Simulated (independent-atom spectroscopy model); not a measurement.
Calculated: angle-resolved photoelectron peak ratio of a uniform film on a substrate, with effective attenuation lengths from TPP-2M inelastic mean free paths (nominal band gaps) corrected for elastic scattering by the single-scattering albedo, Dirac-Hartree-Slater cross sections, magic-angle geometry in the dipole approximation. Angles are from the surface normal. Film ZrN (6.78 g/cm³) on Si (2.33 g/cm³), photon energy 1486.7 eV, peaks Zr 3p3/2 (film) and Si 2s (substrate).

Attenuation lengths: 1.68 nm for the film peak in the film, 1.90 nm for the substrate peak in the film and 2.75 nm in the substrate.

Question: The model is R = R∞·[1 − exp(−d/(L_f cos θ))]/exp(−d/(L_s cos θ)), with L_f and L_s the lengths of the film and substrate peaks in the film, and R∞ = 2.551 the ratio of the two bulk signals. How thick is the film?

```tsv
emission angle (°)	film/substrate ratio
0	0.577
10	0.587
20	0.618
30	0.675
40	0.773
45	0.846
50	0.942
55	1.07
```

Answer: d = 0.35 nm. At normal emission 1 − exp(−d/L_f) = 0.188 and exp(−d/L_s) = 0.832, which gives R ≈ 0.577.
